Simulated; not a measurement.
An input:

Input:
```yaml
crystal:
  lattice:
    - [3.52862, 0.0, 0.0]
    - [0.0, 3.52862, 0.0]
    - [0.0, 0.0, 5.0675]
  atoms:
    - { symbol: Hf, position: [0.5, 0.0, 0.754608] }
    - { symbol: Hf, position: [0.0, 0.5, 0.245392] }
    - { symbol: O, position: [0.0, 0.0, 0.0] }
    - { symbol: O, position: [0.5, 0.5, 0.0] }
    - { symbol: O, position: [0.0, 0.0, 0.5] }
kpoints:
  mp_grid: { grid: [7, 7, 5] }
basis: { xc_grid: 2 }
hamiltonian:
  xc: pbesol
  pseudopotentials: { kind: paw }
scf:
  occupations: { method: gaussian, width: 0.05 }
relax:
  f_tol: 0.02
  max_steps: 150
  cell: {}
output: { eigenvalues: true }
```

### Question
How many symmetry operations and irreducible k-points will the run report?

### Answer
8 operations, 30 of 245 k-points.

### Question
With a cutoff of 420 eV, how many plane waves at Γ?

### Answer
1245.

It took about 60 core-seconds (a rough figure) on shared server cores.

Space group P-4m2. The start of the workflow was typed in or built on a structure type; neither database checked (COD, Materials Project) lists it. Its standing as an ambient phase is unchecked. The cell was relaxed with PBEsol under the symmetry of its start; its stability against distortions is not shown here. No spin polarisation was allowed. Spin–orbit coupling is left out wherever it is not named.

Potentials: the later of the program's two PAW sets.

The program is a plane-wave DFT code.
